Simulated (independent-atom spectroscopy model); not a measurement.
## Neutron scattering length density of Tb₂Ge₅Ir₃

Material: Tb₂Ge₅Ir₃, density 11.348 g/cm³ (from a DFT-relaxed cell). Calculated from tabulated bound coherent scattering lengths (real part) and cross sections, with absorption scaled as 1/v; nuclear scattering only. The compound holds a resonant absorber, so the scattering length and the 1/v rule are uncertain.

Wavelength 2.36 Å.

| Item | Value |
| --- | --- |
| Scattering length density | 4.75 × 10⁻⁶ Å⁻² |
| Absorption coefficient | 9.51 cm⁻¹ |
| Incoherent coefficient | 0.00493 cm⁻¹ |
| N × coherent cross section (no crystal structure) | 0.533 cm⁻¹ |
| 1/e length, absorption and incoherent | 1.05 mm |
| X-ray scattering length density at Cu Kα (rₑNΣf₁, Henke) | 74.1 × 10⁻⁶ Å⁻² |
